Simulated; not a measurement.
Crystals of one structure type (zinc blende) and one family of elements, relaxed and computed with PBEsol (plane waves, PAW).

```tsv
crystal	V (Å³/atom)	K_Hill (GPa)
BN	5.86	385
AlN	10.49	200
GaN	11.38	188
BAs	13.55	?
AlP	20.46	86.9
AlAs	22.84	72.3
InP	25.39	66.9
```

Task: Fit a straight line to ln K against ln V and predict the withheld value.

Result: Least squares on the 6 shown rows: ln K = -1.22 × ln V + (8.146), with a scatter of 3 %. For BAs this gives 143. The run itself gave 140, within the scatter.

All cells were relaxed under the symmetry of their starts (and spin orders); stability against distortions was not tested throughout. Scalar-relativistic: spin–orbit coupling is off unless named, which matters more the heavier the elements.

Potentials: the later of the program's two PAW sets.
